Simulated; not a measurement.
A starting guess for AlCrB:

```
CELL_PARAMETERS angstrom
      1.58630    -6.91250     0.00000
      1.58630     6.91250     0.00000
      0.00000     0.00000     3.06450
ATOMIC_POSITIONS crystal
  Al 0.69871 0.30129 0.25000
  Al 0.30129 0.69871 0.75000
  B  0.46636 0.53364 0.75000
  B  0.53364 0.46636 0.25000
  Cr 0.08953 0.91047 0.75000
  Cr 0.91047 0.08953 0.25000
```

Spin-polarised; directions of the starting spins, atom by atom: 0 0 0 0 ↑ ↑.

### Question
What pressure and largest force component does r²SCAN in a plane-wave PAW code find here?

### Answer
-20.2 GPa and 1.17 eV/Å.

### Question
Cell and atoms are relaxed under the start's symmetry. What changes?

### Answer
The volume shrinks by 9.7 % and the energy changes by -113 meV/atom; space group Cmcm. Structure at the end of this first relaxation, on a coarse k-mesh:
```
CELL_PARAMETERS angstrom
      1.49129    -6.90682     0.00000
      1.49129     6.90682     0.00000
      0.00000     0.00000     2.94653
ATOMIC_POSITIONS crystal
  Al 0.69141 0.30859 0.25000
  Al 0.30859 0.69141 0.75000
  B  0.46717 0.53283 0.75000
  B  0.53283 0.46717 0.25000
  Cr 0.08395 0.91605 0.75000
  Cr 0.91605 0.08395 0.25000
```

The start of the workflow was typed in or built on a structure type; neither database checked (COD, Materials Project) lists it. Its standing as an ambient phase is unchecked. The cell was relaxed with r²SCAN under the symmetry of its start; its stability against distortions is not shown here. The workflow began spin-polarised and lost its moments.

Potentials: the later of the program's two PAW sets.
